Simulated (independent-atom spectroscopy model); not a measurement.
**Ion backscattering of K₂NaNdBr₆**

Material: K₂NaNdBr₆, density 3.137 g/cm³ (from a DFT-relaxed cell). Calculated for a thin film: kinematic factor at the mean atomic weight, Rutherford cross section in the laboratory frame with L'Ecuyer screening, area = atoms × cross section. Energy loss, isotope splitting and nuclear resonances are left out, resolution is ideal, and atoms about as light as the ion give no peak.

Conditions: 0.1 MeV ¹H ions, scattering angle 160°.

```tsv
energy (keV)	assignment	relative intensity	kinematic factor	cross section (b/sr)
84.4	Na	1.7	0.8436	16.4
90.5	K	10.1	0.9049	48.4
95.2	Br	100.0	0.9523	159
97.3	Nd	45.9	0.9733	438
```

Q: How do the shares of the listed intensity compare with the atomic fractions?

A: Br: 63.4 % of the intensity, 60.0 % of the atoms; Nd: 29.1 % of the intensity, 10.0 % of the atoms; K: 6.4 % of the intensity, 20.0 % of the atoms; Na: 1.1 % of the intensity, 10.0 % of the atoms. The Rutherford cross section grows roughly as Z².
